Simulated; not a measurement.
MgCdS: balancing the decomposition

All numbers below come from DFT PBE, scalar-relativistic, plane waves, PAW. All cells share a 420 eV cutoff and Γ-centred k meshes spaced at most about 0.3 Å⁻¹ (2π included). No spin polarisation.

Formation energies are uncorrected and refer to the elements' standard structures at the same level.

All energies are static (0 K, no zero-point motion). No dispersion correction is applied, so the spacing and binding between layers, chains or molecules are poorly described (MgCdS P6_3/mmc). The reference form of S is held partly by dispersion forces, which this level lacks.

A trial structure of MgCdS (reached from: SmZnGa type (P6_3/mmc); relaxed: space group P6_3/mmc (No. 194), a = 4.089 Å, c = 13.290 Å) has a formation energy of -0.565 eV/atom. At its composition the lowest mixture among the elements and 16 reference phases computed alike (others may be missing) consists of these:

| phase | source | ΔE_f (eV/atom) |
| --- | --- | --- |
| Cd (solid) | element | -0.006 |
| MgS (Fm-3m) | textbook type | -1.444 |

The lowest database cell of Cd (-0.006) lies slightly below the reference, hence the non-zero entry.

Question: Write the balanced decomposition and find its energy per atom, per formula unit and per mole of formula units.

Answer: Balancing Mg, Cd and S gives MgCdS → Cd + MgS. The left side holds 3 atoms, and the products take 1/3 (Cd) and 2/3 (MgS) of them. The mixture therefore lies at 1/3 × (-0.006) + 2/3 × (-1.444) = -0.965 eV/atom. The reaction energy is -0.965 − (-0.565) = -0.400 eV/atom. Times 3 atoms that is -1.200 eV per MgCdS, and times 96.485 it is -116 kJ per mole of MgCdS. Decomposition is downhill, so the trial structure is unstable against this mixture.
